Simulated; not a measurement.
A geometry of SnO$_{2}$ away from equilibrium: step 2 of the relaxation of a relaxed SnO2 cell shaken by Gaussian noise of σ = 0.08 Å a coordinate. All values below come from PBE (plane waves to 420 eV, PAW, scalar-relativistic). Γ-centred k-mesh 4×3×4 on the run's cell (coarser than for final values), Fermi–Dirac smearing 0.05 eV.

```
SnO2
1.0
    4.78800     0.01213    -0.03184
    0.01475     5.78538     0.05827
   -0.03527     0.05309     5.34230
Sn O
4 8
Direct
  0.49049   0.16801   0.74937
  0.98977   0.34042   0.24722
  0.48374   0.83284   0.24245
  0.98536   0.66380   0.73937
  0.24365   0.38678   0.91797
  0.73247   0.09962   0.08938
  0.78167   0.59901   0.08792
  0.29204   0.87772   0.92824
  0.77336   0.39015   0.58540
  0.26914   0.10709   0.42296
  0.23729   0.60341   0.42492
  0.73725   0.89916   0.58622
```

Question: Which atoms carry the largest force, and which way does it point?

Answer: 2.97 eV/Å, on O8 (atoms numbered as listed); on O8 its components are (-1.79, 0.12, -2.37).

Question: What is the pressure?

Answer: +2.2 GPa, compression positive.

Question: How far above the relaxed end point is this geometry?

Answer: 0.05 eV/atom; the path ends in Pbcn (No. 60).

No spin polarisation in the result.

The first start was generated by placing the elements on the sites of a structure type. Materials Project lists a structure of SnO2 in the same space group, Pbcn (No. 60); the sites were not compared with it, nor with measured phases. Known forms of SnO2 include space group No. 136.
